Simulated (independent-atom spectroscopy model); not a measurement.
Y₂Co₃Ge₅: microprobe k-ratios

Material: Y₂Co₃Ge₅, density 7.236 g/cm³ (from a DFT-relaxed cell). Simulated microprobe data: single-scattering Monte Carlo (8000 tracks, Dirac elastic cross sections, Joy-Luo stopping), k-ratios against notional pure-element standards, absorption on the way out, no fluorescence or Coster-Kronig feeding. H to Be give no line.

Input settings:

```yaml
task: "epma"
elements: ["Y", "Co", "Ge"]
counts: [2, 3, 5]
density: 7.236   # g/cm^3
beam_energy: 15.0   # keV
take_off_angle: 52.5   # deg
```

Beam 15 keV at normal incidence, take-off angle 52.5°.

```
 line  mass share (%)  k-ratio  k / mass fraction  escaping fraction  mean depth (nm)
 Y Lα            24.8    0.185               0.75               0.65              240
Co Kα            24.6    0.256               1.04               0.98              170
Ge Lα            50.6    0.373               0.74               0.57              250
```

Run: 0.75 s of CPU time on 1 thread of Intel(R) Xeon(R) Processor @ 2.60GHz (shared host), peak memory 0.87 GiB. The time includes the standards where they had not yet been cached.
